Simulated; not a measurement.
ZrO2:
```
CELL_PARAMETERS angstrom
      3.60107     0.00000     0.00000
      0.00000     3.60107     0.00000
      0.00000     0.00000     5.22998
ATOMIC_POSITIONS crystal
  Zr 0.00000 0.00000 0.00000
  Zr 0.50000 0.50000 0.50000
  O  0.00000 0.50000 0.30363
  O  0.00000 0.50000 0.80363
  O  0.50000 0.00000 0.19637
  O  0.50000 0.00000 0.69637
```

Relaxed with r²SCAN.

**Question.** Give charges and volumes of the independent atoms from Bader basins, the unnamed program at the r²SCAN level (PAW).

**Answer.** 

```tsv
atom	Bader charge (e)	Bader volume (Å³)
Zr1	+2.70	9.9
O3	-1.35	12.0
```

Space group P4_2/nmc. This is a known high-temperature phase of the composition, computed here at zero pressure and temperature. Symmetry was held in the r²SCAN relaxation; whether a distortion lowers the energy is not shown. No spin polarisation was allowed.

Potentials: the earlier of the program's two PAW sets. The files were generated under PBE; for other functionals the program regenerates the frozen cores, and for LDA and PBEsol the local potential too.
